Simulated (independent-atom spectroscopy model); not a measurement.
# X-ray reflectivity of AlN / Al₂O₃ / WO₃ / SiO₂

Calculated: specular X-ray reflectivity by Parratt recursion with Névot-Croce roughness and Henke factors; no beam divergence or background; θ is the grazing angle of incidence, not 2θ. Photon energy 8047.8 eV; layers from the top.

```tsv
layer	density (g/cm³)	thickness (nm)	roughness of its top (nm)
AlN	2.84	2.25	0.75
Al₂O₃	3.36	30.1	0.15
WO₃	6.72	17.4	0.19
SiO₂	2.2	substrate	0.19
```

| θ (°) | log₁₀ R |
| --- | --- |
| 0.07 | 0.00 |
| 0.09 | 0.00 |
| 0.11 | -0.01 |
| 0.13 | -0.01 |
| 0.15 | -0.01 |
| 0.17 | -0.01 |
| 0.19 | -0.01 |
| 0.21 | -0.01 |
| 0.23 | -0.02 |
| 0.25 | -0.03 |
| 0.27 | -0.08 |
| 0.29 | -0.59 |
| 0.31 | -0.17 |
| 0.33 | -0.38 |
| 0.35 | -0.80 |
| 0.37 | -0.65 |
| 0.39 | -1.08 |
| 0.41 | -2.33 |
| 0.43 | -1.86 |
| 0.45 | -2.90 |
| 0.47 | -1.78 |
| 0.49 | -1.39 |
| 0.51 | -1.52 |
| 0.53 | -2.16 |
| 0.55 | -2.56 |
| 0.57 | -2.17 |
| 0.59 | -2.42 |
| 0.61 | -3.19 |
| 0.63 | -2.53 |
| 0.65 | -2.36 |
| 0.67 | -2.67 |
| 0.69 | -2.88 |
| 0.71 | -2.41 |
| 0.73 | -2.28 |
| 0.75 | -2.50 |
| 0.77 | -3.15 |
| 0.79 | -3.63 |
| 0.81 | -3.28 |
| 0.83 | -3.66 |
| 0.85 | -4.46 |
| 0.87 | -3.19 |
| 0.89 | -2.93 |
| 0.91 | -3.03 |
| 0.93 | -3.25 |
| 0.95 | -3.13 |
| 0.97 | -2.97 |
| 0.99 | -3.07 |
| 1.01 | -3.48 |
| 1.03 | -4.28 |
| 1.05 | -4.16 |
| 1.07 | -4.23 |
| 1.09 | -4.97 |
| 1.11 | -3.88 |
| 1.13 | -3.45 |
| 1.15 | -3.38 |
| 1.17 | -3.53 |
| 1.19 | -3.62 |
| 1.21 | -3.51 |
| 1.23 | -3.49 |
| 1.25 | -3.72 |

The reflectivity stays below one half from 0.33° on. Away from its ends the grid shows 13 minima deeper than 0.02 in log₁₀ R, and log₁₀ R is -3.7 at 1.25°.
